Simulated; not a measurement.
MgSnP2, ordered on the zincblende lattice (P-4m2) with 4 atoms a cell, relaxed with r2SCAN: 4 runs, each a calculation of independent-particle optics. Space group P-4m2 (No. 115), tetragonal; a = 4.085 Å, c = 5.970 Å in the conventional setting, 24.90 Å³ an atom. Mg has 4 P at 2.52 Å; P has 2 Mg at 2.52 Å and 2 Sn at 2.53 Å; Sn has 4 P at 2.53 Å. No spin polarisation. The prototype was imposed, so other structures may be more stable.

```
CELL_PARAMETERS angstrom
4.08476 0.00000 0.00000
0.00000 4.08476 0.00000
0.00000 0.00000 5.96985
ATOMIC_POSITIONS crystal
Mg 0.00000 0.00000 0.00000
P 0.00000 0.50000 0.24852
Sn 0.50000 0.50000 0.50000
P 0.50000 0.00000 0.75148
```

On meshes this coarse, single peaks can be features of the mesh. No local fields, no excitons; the zone sum runs over the cells of the mesh, and ε∞ includes the bands left out of the spectrum. Up to four peaks are listed, those above 15 % of the tallest and inside the complete range; the four can differ from row to row. Rows marked drawn have settings drawn at random (some not listed).

```json
{"functional": "PBE", "k mesh": "6×6×4", "broadening (eV)": "0.1", "scissors (eV)": "0.00", "range (eV)": "0–12", "settings": "chosen", "direct gap on the mesh before scissors (eV)": "0.63", "ε∞ xx": "10.62", "ε∞ yy": "10.62", "ε∞ zz": "10.44", "complete up to (eV)": "12.0", "tallest peaks of mean ε₂ (eV)": "1.75 3.75 4.25 5.30"}
{"functional": "r2SCAN", "k mesh": "6×6×4", "broadening (eV)": "0.1", "scissors (eV)": "0.00", "range (eV)": "0–12", "settings": "chosen", "direct gap on the mesh before scissors (eV)": "0.98", "ε∞ xx": "8.93", "ε∞ yy": "8.93", "ε∞ zz": "8.85", "complete up to (eV)": "12.0", "tallest peaks of mean ε₂ (eV)": "4.05 4.60 4.85 5.75"}
{"functional": "PBE", "k mesh": "6×6×4", "broadening (eV)": "0.1", "scissors (eV)": "0.77 (to HSE06)", "range (eV)": "0–12", "settings": "chosen", "direct gap on the mesh before scissors (eV)": "0.63", "ε∞ xx": "8.79", "ε∞ yy": "8.79", "ε∞ zz": "8.73", "complete up to (eV)": "12.0", "tallest peaks of mean ε₂ (eV)": "2.95 4.55 5.05 6.05"}
{"functional": "r2SCAN", "k mesh": "4×4×2", "broadening (eV)": "0.05", "scissors (eV)": "1.50", "range (eV)": "0–6", "settings": "drawn", "direct gap on the mesh before scissors (eV)": "0.98", "ε∞ xx": "6.83", "ε∞ yy": "6.83", "ε∞ zz": "6.81", "complete up to (eV)": "6.0", "tallest peaks of mean ε₂ (eV)": "5.60"}
```

Spin-orbit coupling is left out.

Run times: 4 timed runs behind this (inputs of 4 atoms) took 11 to 29 s of wall time each, on 4 threads of Arm Neoverse V2. Launch command: `dft run input.yaml --threads 4 --pin off --max-ram 3686MiB --backend cpu --events-out ev --progress --plain --runs-dir out`. The hosts were shared, and the program was a development build.
